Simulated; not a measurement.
The relaxed structure here is a generated cell of AlNi3: the first start was made by placing the elements on the sites of a structure type, and the end was not matched to a known phase here, so it may be hypothetical. Known forms of AlNi3 include space group No. 221.

One stationary structure of AlNi3. Calculation: PBEsol (plane waves to 420 eV, PAW, scalar-relativistic).

```
CELL_PARAMETERS angstrom
      2.17633    -3.70819     0.00000
      2.17633     3.70819     0.00000
     -1.35064     0.00000     5.87476
ATOMIC_POSITIONS crystal
  Al 0.83057 0.16943 0.00000
  Al 0.16943 0.83057 0.00000
  Ni 0.28297 0.28297 0.32676
  Ni 0.71703 0.71703 0.67324
  Ni 0.94637 0.61422 0.32927
  Ni 0.38578 0.05363 0.67073
  Ni 0.05363 0.38578 0.67073
  Ni 0.61422 0.94637 0.32927
```

Q: Determine the symmetry and give the standard cell with its independent sites.

A: Space group C2/m (No. 12); a = 4.353 Å, b = 7.416 Å, c = 6.028 Å, α = γ = 90.00°, β = 102.95°

```csv
atom,site,symmetry,x,y,z
Al,4g,2,0.0000,0.1694,0.0000
Ni,4i,m,0.2830,0.0000,0.3268
Ni,8j,1,0.2803,0.3339,0.3293
```

Q: Give the shortest distances between elements (the closest pairs, up to four, under 3.6 Å).

A: Al–Ni 2.39 Å; Ni–Ni 2.46 Å; Al–Al 2.48 Å.

| Property | Result |
|---|---|
| Volume per atom | 11.85 Å³ |
| Density | 7.11 g/cm³ |
| Band gap | no gap (metallic) |
| Magnetic moment | zero (the starting moments vanished) |

No spin polarisation in the result: the starting moments vanished. A magnetic state may lie lower.

The run could not lose the symmetry of its start, so the end can be a saddle point.
